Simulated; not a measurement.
Input:

TiSnS:
```cif
data_S2Sn2Ti2
_chemical_formula_sum 'Ti2 Sn2 S2'
_space_group_name_H-M_alt 'P 1'
_space_group_IT_number 1
_cell_length_a 3.83832
_cell_length_b 3.83832
_cell_length_c 7.80725
_cell_angle_alpha 90.000
_cell_angle_beta 90.000
_cell_angle_gamma 90.000
loop_
_space_group_symop_operation_xyz
  'x, y, z'
loop_
_atom_site_label
_atom_site_type_symbol
_atom_site_fract_x
_atom_site_fract_y
_atom_site_fract_z
_atom_site_occupancy
Ti1 Ti 0.00000 0.50000 0.70328 1
Ti2 Ti 0.50000 0.00000 0.29672 1
Sn1 Sn 0.00000 0.00000 0.00000 1
Sn2 Sn 0.50000 0.50000 0.00000 1
S1 S 0.50000 0.00000 0.61736 1
S2 S 0.00000 0.50000 0.38264 1
```
The run is spin-polarised; directions of the spins, atom by atom: ↑ ↑ 0 0 0 0.

This is the r²SCAN-relaxed structure.

All from DFT-r²SCAN with PAW potentials, unless another level is named. Give the electronic character.

metallic (no gap).

Next, the density of states at the Fermi level?

0.47 states/eV per atom (mean over ±0.08 eV).

Next, the formation energy from the elements (no fitted shifts)?

-0.59 eV/atom.

Space group P4/nmm. The start of the workflow was typed in or built on a structure type; neither database checked (COD, Materials Project) lists it. Whether it is the stable phase at ambient conditions was not checked. The r²SCAN relaxation kept the symmetry of its start; whether a distortion lowers the energy is not shown. Magnetic state: ferromagnetic, the only order run, not a proven ground state. Other orbital occupations within this spin state were not tried. No Hubbard U is applied. The compound may be a true metal, but semilocal functionals without U, or a wrong spin order, can also close a gap. The references are the lowest solids computed at this level, not always the standard phases. Scalar-relativistic: spin–orbit coupling is off unless named, which matters more the heavier the elements.

Potentials: the earlier of the program's two PAW sets. The files were generated under PBE; for other functionals the program regenerates the frozen cores, and for LDA and PBEsol the local potential too.
